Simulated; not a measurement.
Task: BaTiO$_{3}$ in space group Amm2 (No. 38; Ba on 2a, Ti on 2b, O on 4e, O on 2a) is relaxed with HSE06 in a plane-wave PAW code. What lattice parameters of the conventional cell result?

Result: a = 3.940 Å, b = 5.712 Å, c = 5.755 Å.

Task: Give the free coordinates with the occupied sites.

Result: In one choice of origin and axes:

```
atom  site  symmetry       x       y       z
----  ----  --------  ------  ------  ------
Ba      2a       mm2  0.0000  0.0000  0.9934
Ti      2b       mm2  0.5000  0.5000  0.9769
O       4e       m..  0.5000  0.2416  0.2678
O       2a       mm2  0.0000  0.0000  0.5143
```

Task: Is it a metal or does it have a gap at this level?

Result: A gap of 3.90 eV, indirect.

This is a known low-temperature phase of the composition, computed here at zero pressure and temperature. The HSE06 relaxation kept the symmetry of its start; its stability against distortions is not shown here. No spin polarisation was allowed. The hybrid was solved on a coarse mesh, the path and, where they were found, the r²SCAN edge points; its band edges are the extreme levels among these. Spin–orbit coupling is left out wherever it is not named.

Potentials: the earlier of the program's two PAW sets. The files were generated under PBE; for other functionals the program regenerates the frozen cores, and for LDA and PBEsol the local potential too.
